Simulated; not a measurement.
**Question.** YOF in space group R-3m (No. 166; Y on 6c, O on 6c, F on 6c) is relaxed with LDA in a plane-wave PAW code. What lattice parameters of the conventional cell result?

**Answer.** a = 3.738 Å, c = 18.573 Å.

**Question.** Give the free coordinates with the occupied sites.

**Answer.** In one choice of origin and axes:

```json
[
 {"atom": "Y", "site": "6c", "symmetry": "3m", "x": "0.0000", "y": "0.0000", "z": "0.2582"},
 {"atom": "O", "site": "6c", "symmetry": "3m", "x": "0.0000", "y": "0.0000", "z": "0.3788"},
 {"atom": "F", "site": "6c", "symmetry": "3m", "x": "0.0000", "y": "0.0000", "z": "0.1304"}
]
```

**Question.** Is it a metal or does it have a gap at this level?

**Answer.** A gap of 4.96 eV.

The first step of the workflow began from a Materials Project structure, measured or hypothetical; the Crystallography Open Database files this formula in space group No. 166, but the cells were not matched. Whether it is the stable phase at ambient conditions was not checked. The cell was relaxed with LDA under the symmetry of its start; of distortions, only those at the zone centre were tested. No spin polarisation was allowed. Spin–orbit coupling is left out wherever it is not named.

Potentials: the later of the program's two PAW sets.
